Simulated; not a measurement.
Ga₂O₃:
```xyz
5
Lattice="3.0311 0.0000 0.0000 -1.5155 2.6250 0.0000 0.0000 0.0000 35.0000" Properties=species:S:1:pos:R:3 pbc="T T F"
O      1.5155     0.8750    15.2736
Ga     0.0000     0.0000    15.9500
O      0.0000     0.0000    17.7260
Ga     0.0000     1.7500    19.0218
O      1.5155     0.8750    19.7264
```
The layer is periodic in x and y and isolated along z.

Relaxed with r²SCAN+D4. r²SCAN+D4 in a plane-wave PAW code gives a gap of 2.07 eV.

### Question
What gap does HSE06 give on the same cell (PAW)?

### Answer
3.10 eV, 1.03 eV more. The hybrid was solved on a coarser mesh and at special points; its gap is the smallest among all of these.

Cost on shared cores: the r²SCAN+D4 run (SCF on a 12×12×1 mesh, then bands and DOS) roughly 120 core-seconds, the HSE06 run (SCF on 9×9×1, then a few points) very roughly 8 core-minutes; the tasks are unlike.

Space group P3m1 (polar In2Se3 (zinc-blende-like)-type). The layer was typed in or built on a layer type; whether it exists free-standing was not checked. Symmetry was held in the r²SCAN+D4 relaxation; its stability against distortions is not shown here. Spin–orbit coupling is left out wherever it is not named.

Potentials: the later of the program's two PAW sets.
